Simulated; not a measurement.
### Question
Co₂N in space group Pnnm (No. 58; Co on 4g, N on 2a) is relaxed with DFT-HSE06 with PAW potentials. What lattice parameters of the conventional cell result?

### Answer
a = 4.064 Å, b = 4.674 Å, c = 2.745 Å.

### Question
Give the free coordinates with the occupied sites.

### Answer
In one choice of origin and axes:

| atom | site | symmetry | x | y | z |
|---|---|---|---|---|---|
| Co | 4g | ..m | 0.2554 | 0.3346 | 0.0000 |
| N | 2a | ..2/m | 0.0000 | 0.0000 | 0.0000 |

### Question
Is it a metal or does it have a gap at this level?

### Answer
No gap at this level.

The workflow started from an entry of the Crystallography Open Database (COD). Its standing as an ambient phase is unchecked. The cell keeps a stress of up to 0.5 GPa. The cell was relaxed with HSE06 under the symmetry of its start; whether a distortion lowers the energy is not shown. The workflow began spin-polarised and lost its moments. The hybrid run found no gap, on a coarse k-mesh.

Potentials: the later of the program's two PAW sets.
